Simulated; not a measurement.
Input:

Input:
```yaml
crystal:
  lattice:
    - [3.8797377973, 0.0, 0.0]
    - [0.0, 3.8797377973, 0.0]
    - [0.0, 0.0, 3.8797377973]
  atoms:
    - { symbol: Mg, position: [0.0, 0.0, 0.0] }
    - { symbol: Pt, position: [0.5, 0.5, 0.0] }
    - { symbol: Pt, position: [0.0, 0.5, 0.5] }
    - { symbol: Pt, position: [0.5, 0.0, 0.5] }
kpoints:
  mp_grid: { grid: [11, 11, 11] }
  band_path:
    path:
      - [[0.0, 0.0, 0.0], [0.0, 0.5, 0.0], [0.5, 0.5, 0.0], [0.0, 0.0, 0.0], [0.5, 0.5, 0.5], [0.0, 0.5, 0.0]]  # Γ-X-M-Γ-R-X
      - [[0.5, 0.5, 0.5], [0.5, 0.5, 0.0]]  # R-M
    npoints: 18
basis: { xc_grid: 2 }
hamiltonian:
  xc: lda
  pseudopotentials: { kind: paw }
scf:
  n_extra_bands: 8
  convergence: { dr2_threshold: 0.0000000001 }
  occupations: { method: gaussian, width: 0.1 }
checkpoint: { write: metal.run }
output:
  forces: true
  stress: true
  eigenvalues: true
  cutoff_correction: 700 eV
  dos:
    e_range: [-15.0, 12.0]
    de: 0.05
    nscf_kmesh: { grid: [16, 16, 16] }
    projected: { site_lists: { cell: [Mg, Pt] } }
```

Output (shortened):

```
Pseudopotential: Mg, paw, valence charge 10
Pseudopotential: Pt, paw, valence charge 18
Functional definition: SPW92
Crystal: 4 atoms, lattice volume = 58.399 Å³
Basis set: ecut = 420 eV, 1189 PW (Γ), exchange–correlation on 54×54×54 points (8 copies of the dense FFT grid, shifted against one another)
Bands: 40, of which v1, the nominal top of the filled ones, is band 32 counted from 1 (31 counted from 0)
Symmetry: 48 space group operations
Space group: Pm-3m (ITA 221), of the structure as read, at distance tolerance 3.9e-5 Å
k-points: 56 of 1331
SCF iter   1: F=—  HF=-38638.971465 eV  |F-HF|=—  |Δ(HF+E_count)|=         —  Δρ=8.93e-3  dr2=3.32e-2  ethr=1.77e-3  ⟨swp⟩=5.3  Hψ=8056  notcnv=0  defer=17
preconditioner: auto → Kerker (q_TF=auto, 2.770 Å⁻¹)
SCF iter   2: F=—  HF=-38638.963222 eV  |F-HF|=—  |Δ(HF+E_count)|=   8.24e-3  Δρ=4.36e-3  dr2=8.97e-3  ethr=5.19e-5  ⟨swp⟩=2.1  Hψ=3877  notcnv=0  defer=52
SCF iter   3: F=—  HF=-38638.960606 eV  |F-HF|=—  |Δ(HF+E_count)|=   2.62e-3  Δρ=8.09e-4  dr2=5.16e-4  ethr=1.40e-5  ⟨swp⟩=2.0  Hψ=3008  notcnv=0  defer=52
SCF iter   4: F=—  HF=-38638.960466 eV  |F-HF|=—  |Δ(HF+E_count)|=   1.41e-4  Δρ=2.38e-4  dr2=7.74e-5  ethr=8.06e-7  ⟨swp⟩=1.9  Hψ=2480  notcnv=0  defer=52
SCF iter   5: F=—  HF=-38638.960434 eV  |F-HF|=—  |Δ(HF+E_count)|=   3.12e-5  Δρ=8.13e-5  dr2=6.03e-6  ethr=1.21e-7  ⟨swp⟩=2.0  Hψ=2673  notcnv=0  defer=52
SCF iter   6: F=—  HF=-38638.960433 eV  |F-HF|=—  |Δ(HF+E_count)|=   1.37e-6  Δρ=1.82e-5  dr2=1.71e-7  ethr=9.42e-9  ⟨swp⟩=2.0  Hψ=3613  notcnv=0  defer=52
SCF iter   7: F=—  HF=-38638.960433 eV  |F-HF|=—  |Δ(HF+E_count)|=   3.92e-8  Δρ=4.01e-6  dr2=6.34e-9  ethr=2.67e-10  ⟨swp⟩=2.0  Hψ=2736  notcnv=0  defer=52
SCF iter   8: F=—  HF=-38638.960433 eV  |F-HF|=—  |Δ(HF+E_count)|=   1.22e-9  Δρ=1.05e-6  dr2=5.91e-10  ethr=9.91e-12  ⟨swp⟩=2.1  Hψ=3289  notcnv=0  defer=52
SCF iter   9: F=-38638.960433 eV  HF=-38638.960433 eV  |F-HF|=2.18e-11  |Δ(HF+E_count)|=  9.46e-11  Δρ=1.87e-7  dr2=1.65e-11  ethr=1.00e-12  ⟨swp⟩=8.2  Hψ=8973  notcnv=0
SCF 1 converged in 9 iterations: F = -38638.960433 eV  dr2 = 1.65e-11
NSCF: frozen V_eff on 110 k-points
NSCF: frozen V_eff on 165 k-points
SCF converged after 9 iterations
Free energy (F): -38638.960433 eV
Harris-Foulkes:  -38638.960433 eV  (|F-HF|=2.18e-11)
Internal energy: -38638.941778 eV  (E = F + TS)
E sigma→0 (E₀):  -38638.951106 eV
Entropy (-TS):   -0.018654 eV (-4.664 meV/atom)
Estimated correction to a cutoff of 700 eV: -0.004741 eV
Fermi energy:    19.975678 eV
--- Per-component energies (eV) ---
  E_band       = -767.876779
  E_kinetic    = 1998.390577
  E_local      = -6027.846570  (includes V_loc(G=0)·N_el)
  E_nonlocal   = 714.936775
  E_hartree    = 2205.410394
  E_xc         = -814.212099
  E_vxc        = -951.189241  (∫ρ·V_xc dr)
  E_paw        = -27803.759478  (= ΣΔE_a)
  E_vpaw       = -912.989700  (= ΣTr[D̂ρ^β])
  E_aug_tail   = 0.000498  (compensation charges beyond the density's cutoff)
  E_ewald      = -8913.403964
  E_core_change = 1.542088  (= ΣΔE_core)
  E_smearing   = -0.018654  (= −TS)
  E_closure    = 0.000000  (closes the sum)
  Σ components = -38638.960433   (vs F -38638.960433, Δ=0.00e0)
  [band-id]    e_kinetic+e_local+e_nonlocal+2·e_hartree+e_vxc+e_vpaw+e_augmentation_tail = -767.876874   (vs E_band -767.876779, Δ=-9.47e-5)
--- Forces (eV/Å), atoms counted from 1 ---
  atom   1  Mg     0.00000000     0.00000000     0.00000000
  atom   2  Pt     0.00000000     0.00000000     0.00000000
  atom   3  Pt     0.00000000     0.00000000     0.00000000
  atom   4  Pt     0.00000000     0.00000000     0.00000000
  max |Σ_I F_I| component: 0.0 eV/Å
--- Stress (GPa, compression-positive) ---
        0.002045       0.000000       0.000000
        0.000000       0.002045       0.000000
        0.000000       0.000000       0.002045
  P = ⅓ Tr σ = 0.0020 GPa (0.020 kbar)
--- Band table (eV; the first three rows and the last of 56) ---
  k-point 0: bands = ["-78.4862", "-78.4473", "-78.4473", "-53.9186", "-32.7941", "-32.7941", "-32.7941", "-32.5303", "-32.5303", "-32.5303", "-32.4305", "-32.4305", "-32.4305", "-21.3544", "-21.3544", "-21.3544", "10.1804", "13.0308", "14.1366", "14.1366", …
  k-point 1: bands = ["-78.4855", "-78.4480", "-78.4473", "-53.9186", "-32.7902", "-32.7902", "-32.7874", "-32.5314", "-32.5314", "-32.5305", "-32.4381", "-32.4334", "-32.4334", "-21.3548", "-21.3545", "-21.3545", "10.2879", "13.1016", "14.1653", "14.1966", …
  k-point 2: bands = ["-78.4835", "-78.4500", "-78.4473", "-53.9186", "-32.7790", "-32.7790", "-32.7676", "-32.5350", "-32.5350", "-32.5313", "-32.4601", "-32.4413", "-32.4413", "-21.3556", "-21.3547", "-21.3547", "10.6035", "13.3029", "14.2461", "14.2593", …
  k-point 55: bands = ["-78.4607", "-78.4599", "-78.4599", "-53.9185", "-32.9422", "-32.7112", "-32.7105", "-32.7105", "-32.4944", "-32.4944", "-32.4095", "-32.4095", "-32.4087", "-21.3556", "-21.3555", "-21.3555", "13.3838", "13.4046", "13.4993", "13.4993", …
```

Cost: around 29 core-seconds (rough) on shared cores.

The workflow started from an entry of the Crystallography Open Database (COD); the relaxed space group is not among those it files for this formula. COD files the formula under space group No. 123, so this cell is another polymorph or a model. Its standing as an ambient phase is unchecked. The filed cell is tetragonal (a = 3.88 Å, c = 3.72 Å) and the LDA-relaxed one cubic; of distortions, only those at the zone centre were tested. The run is not spin-polarised. Scalar-relativistic: spin–orbit coupling is off unless named, which matters more the heavier the elements.

Potentials: the later of the program's two PAW sets.

The program is a plane-wave DFT code.
